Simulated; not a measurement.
La, first-principles data

La:
```xyz
2
Lattice="0.0000 3.2811 3.2811 3.2811 0.0000 3.2811 3.2811 3.2811 0.0000" Properties=species:S:1:pos:R:3 pbc="T T T"
La     0.0000     0.0000     0.0000
La     1.6405     1.6405     1.6405
```

Space group Fd-3m (No. 227), diamond; conventional cell a = 6.562 Å, b = 6.562 Å, c = 6.562 Å, α = 90.00°, β = 90.00°, γ = 90.00°.

Method: DFT-PBEsol with PAW potentials. The cell and atoms are relaxed at this level. Other levels are named where they apply.

Cell and energy:

```yaml
volume_per_atom: 35.32 Å³
density: 6.53 g/cm³
```

Electronic structure:

```yaml
electronic_character: metallic (no gap)
Density of states at the Fermi level: 0.51 states/eV per atom (mean over ±0.08 eV)
Gap with spin–orbit coupling: none (metallic)
```

Mechanics:

```yaml
Bulk modulus (Birch–Murnaghan fit): 54.3 GPa
Pressure derivative B′: 5.7
Elastic constants (relaxed ions, GPa): C11 = 52.2, C12 = 54.9, C44 = -6.3
mechanical_stability: unstable (C has a negative eigenvalue)
```

Phonons:

```yaml
highest_zone_centre_frequency: 188 cm⁻¹
zone_centre_stability: no imaginary mode at Γ
```

The start of the workflow was typed in or built on a structure type; neither database checked (COD, Materials Project) lists it. It is not the phase usual at ambient conditions (space group No. 194). The PBEsol relaxation kept the symmetry of its start. The volume moved by -40 % from the start of the relaxation. As this level gives no gap, shear constants depend on the k-mesh and smearing (Fermi–Dirac, 0.1 eV here). As this level gives no gap, phonon frequencies hold no LO–TO term and depend on the k-mesh and smearing (Fermi–Dirac, 0.1 eV here). Spin–orbit coupling is left out wherever it is not named.

Potentials: the earlier of the program's two PAW sets. The files were generated under PBE; for other functionals the program regenerates the frozen cores, and for LDA and PBEsol the local potential too.
